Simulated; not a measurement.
Cs₂MnF₆:
```
Cs2MnF6
1.0
    0.00000     4.47162     4.47162
    4.47162     0.00000     4.47162
    4.47162     4.47162     0.00000
Cs Mn F
2 1 6
Direct
  0.25000   0.25000   0.25000
  0.75000   0.75000   0.75000
  0.00000   0.00000   0.00000
  0.79729   0.20271   0.79729
  0.20271   0.79729   0.20271
  0.79729   0.20271   0.20271
  0.20271   0.79729   0.79729
  0.79729   0.79729   0.20271
  0.20271   0.20271   0.79729
```
The run started spin-polarised and ended ferromagnetic, with 3.0 μB per cell.

Relaxed with r²SCAN. Special points in fractions of this cell's reciprocal vectors: Γ (0.000, 0.000, 0.000); X (0.500, 0.000, 0.500); U (0.625, 0.250, 0.625); K (0.375, 0.375, 0.750); L (0.500, 0.500, 0.500); W (0.500, 0.250, 0.750).

**Question.** List the band energies nearest the valence-band maximum at these points for r²SCAN (plane waves, PAW).

**Answer.** In eV from the valence-band maximum; about four levels below and three above (degenerate sets whole), none deeper than 8.9 eV; points with the same levels are listed once.

| k | below | above |
|---|---|---|
| Γ ↑ | -1.05 -1.05 -1.05 0.00 0.00 0.00 | 3.87 3.87 7.65 |
| X ↑ | -1.05 -0.24 -0.10 -0.10 | 3.67 3.88 9.18 |
| U ↑ | -1.06 -0.20 -0.14 -0.10 | 3.72 3.85 9.29 |
| L ↑ | -1.09 -1.09 -1.09 -0.19 -0.07 -0.07 | 3.82 3.82 8.99 |
| W ↑ | -1.08 -1.08 -0.17 -0.17 -0.11 | 3.73 3.84 9.39 |
| Γ ↓ | -1.26 -1.26 -1.26 -0.88 -0.88 -0.88 | 3.93 3.93 3.93 |
| X ↓ | -1.23 -1.23 -0.95 -0.95 -0.89 | 3.86 3.94 3.94 |
| U ↓ | -1.25 -0.94 -0.94 -0.90 | 3.88 3.93 3.94 |
| L ↓ | -1.23 -1.23 -0.93 -0.91 -0.91 | 3.90 3.92 3.92 |
| W ↓ | -1.29 -0.95 -0.91 -0.91 | 3.90 3.90 3.94 |

Space group Fm-3m. The first step of the workflow began from a Materials Project structure, measured or hypothetical; the Crystallography Open Database copy checked does not list it. Whether it is the stable phase at ambient conditions was not checked. The r²SCAN relaxation kept the symmetry of its start; whether a distortion lowers the energy is not shown. Magnetic state: ferromagnetic, chosen from 3 collinear starts compared on coarse meshes (ties went to the first, and starts can fall back to one state), not a proven ground state. Other orbital occupations within this spin state were not tried. No Hubbard U is applied. Scalar-relativistic: spin–orbit coupling is off unless named, which matters more the heavier the elements.

Potentials: the later of the program's two PAW sets.
